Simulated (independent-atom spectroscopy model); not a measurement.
Li₂FeSiO₄: microprobe k-ratios

Material: Li₂FeSiO₄, density 3.217 g/cm³ (from a cell in the Crystallography Open Database). Simulated microprobe data: single-scattering Monte Carlo (8000 tracks, Dirac elastic cross sections, Joy-Luo stopping), k-ratios against notional pure-element standards, absorption on the way out, no fluorescence or Coster-Kronig feeding. H to Be give no line. Absorption of lines under 1 keV comes from tables that are poor there, so their k-ratios are uncertain by tens of per cent; lines near an edge of the matrix are ill-defined too.

Beam 25 keV at normal incidence, take-off angle 40°.

```
 line  mass share (%)  k-ratio  k / mass fraction  escaping fraction  mean depth (nm)
Fe Kα            34.5    0.310               0.90               0.97             1200
Si Kα            17.4    0.102               0.59               0.46             1400
 O Kα            39.6    0.200               0.51               0.19             1500
```

Run: 0.87 s of CPU time on 1 thread of Intel(R) Xeon(R) Processor @ 2.60GHz (shared host), peak memory 0.87 GiB. The time includes the standards where they had not yet been cached.
